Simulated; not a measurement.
# From formation energies to a reaction energy: SnBrCl3

The calculation used an electronic-structure code, DFT PBE, scalar-relativistic, plane waves, PAW. All cells share a 420 eV cutoff and Γ-centred k meshes spaced at most about 0.3 Å⁻¹ (about 0.25 or finer for metals, 2π included). No spin polarisation.

The zero of energy is the elements' standard structures at the same level (Cl₂ as a molecule); no fitted shifts are applied. The references include grey tin and crystalline Br.

All energies are static (0 K, no zero-point motion). No dispersion correction is applied, so the spacing and binding between layers, chains or molecules are poorly described (SnBrCl3 R3m, SnBr4 P2_1/c, SnCl4 P2_1/c). The reference form of Br is held partly by dispersion forces, which this level lacks.

A trial structure of SnBrCl3 (reached from: TlClO3 type (R3m); relaxed: space group R3m (No. 160), a = 7.336 Å, c = 12.812 Å) has a formation energy of -0.378 eV/atom. At its composition the lowest mixture among the elements and 6 reference phases computed alike (others may be missing) consists of these:

| phase | source | ΔE_f (eV/atom) |
| --- | --- | --- |
| SnBr4 (P2_1/c) | Materials Project | -0.688 |
| SnCl4 (P2_1/c) | Materials Project | -0.986 |

Question: Write the balanced decomposition and find its energy per atom, per formula unit and per mole of formula units.

Answer: Balancing Sn, Br and Cl gives 4 SnBrCl3 → SnBr4 + 3 SnCl4. The left side holds 20 atoms, and the products take 5/20 (SnBr4) and 15/20 (SnCl4) of them. The mixture therefore lies at 5/20 × (-0.688) + 15/20 × (-0.986) = -0.912 eV/atom. The reaction energy is -0.912 − (-0.378) = -0.534 eV/atom. Times 5 atoms that is -2.670 eV per SnBrCl3, and times 96.485 it is -258 kJ per mole of SnBrCl3. Decomposition is downhill, so the trial structure is unstable against this mixture.
